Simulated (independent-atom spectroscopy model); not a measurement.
## X-ray reflectivity of WO₃ / SnO₂ / InSb / BaTiO₃ / InP

Simulated: specular X-ray reflectivity by Parratt recursion with Névot-Croce roughness and Henke factors; no beam divergence or background; θ is the grazing angle of incidence, not 2θ. Photon energy 10000 eV; layers from the top.

```csv
layer,density (g/cm³),thickness (nm),roughness of its top (nm)
WO₃,6.26,24.7,0.11
SnO₂,6.61,26.4,0.91
InSb,5.07,10.9,0.99
BaTiO₃,5.58,6.09,0.94
InP,4.81,substrate,0.1
```

```tsv
θ (°)	log₁₀ R
0.06	-0.01
0.07	-0.01
0.08	-0.01
0.09	-0.02
0.1	-0.02
0.11	-0.02
0.12	-0.02
0.13	-0.02
0.14	-0.03
0.15	-0.03
0.16	-0.03
0.17	-0.04
0.18	-0.04
0.19	-0.05
0.2	-0.05
0.21	-0.06
0.22	-0.07
0.23	-0.08
0.24	-0.11
0.25	-0.15
0.26	-0.29
0.27	-0.95
0.28	-0.77
0.29	-0.54
0.3	-0.82
0.31	-1.12
0.32	-1.08
0.33	-1.48
0.34	-2.04
0.35	-1.43
0.36	-1.33
0.37	-1.49
0.38	-1.60
0.39	-1.58
0.4	-1.63
0.41	-1.75
0.42	-1.85
0.43	-2.01
0.44	-2.33
0.45	-2.41
0.46	-2.07
0.47	-1.91
0.48	-1.99
0.49	-2.24
0.5	-2.35
0.51	-2.16
0.52	-2.06
0.53	-2.15
0.54	-2.43
0.55	-2.77
```

The reflectivity stays below one half from 0.27° on. Away from its ends the grid shows 5 minima deeper than 0.02 in log₁₀ R, and log₁₀ R is -2.8 at 0.55°.
